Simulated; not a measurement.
# Formation energy of AcHg2 (MoSi2-type structure)

Method: PBEsol, scalar-relativistic; no spin polarisation; PAW, 600 eV, 10×10×10 k-mesh, Gaussian smearing of 0.05 eV; PAW files: the program's generated set soft_2.

The start was a prototype's sites filled with these elements, not a measured cell.

The structure is tetragonal, space group I4/mmm (No. 139). The conventional cell has a = 4.075 Å, b = 4.075 Å, c = 10.280 Å, α = 90.00°, β = 90.00°, γ = 90.00°. Ac (site symmetry 4/mmm) is surrounded by 10 Hg at 3.36 to 3.39 Å. Hg (site symmetry 4mm) is surrounded by 5 Hg at 3.28 to 3.57 Å and 5 Ac at 3.36 to 3.39 Å. (Shells end 15 % past the nearest neighbour.)

The elements were computed in their standard states with the same datasets, cutoff and functional (metals past bismuth relaxed, though not below 94.5 % of their measured volumes, the rest of the way estimated from pressure and bulk modulus). Total energies depend on the potentials used, so only differences within one code and one set of settings carry meaning.

Energy of the relaxed cell (3 atoms, smearing extrapolated to zero): -43195.816 eV. Elements, in eV/atom: Ac -15858.377, Hg -13668.017.

**Question.** What is the formation energy?

**Answer.** [-43195.816 − (1 × -15858.377 + 2 × -13668.017)] / 3 = -0.47 eV/atom, or -45 kJ per mole of atoms.

The value is for 0 K, without zero-point energy. A negative value shows stability against the elements alone, not against other compounds or structures.

The calculation's cell holds 61 valence electrons, an odd number. Without magnetic order each band takes two, so one stays part-filled and the crystal must be a metal.

No spin–orbit coupling, a notable omission for heavy elements.

Run time: the PBEsol single point behind this (3 atoms in its input) took 29 s on 4 threads (processor not recorded). The program was a development build.
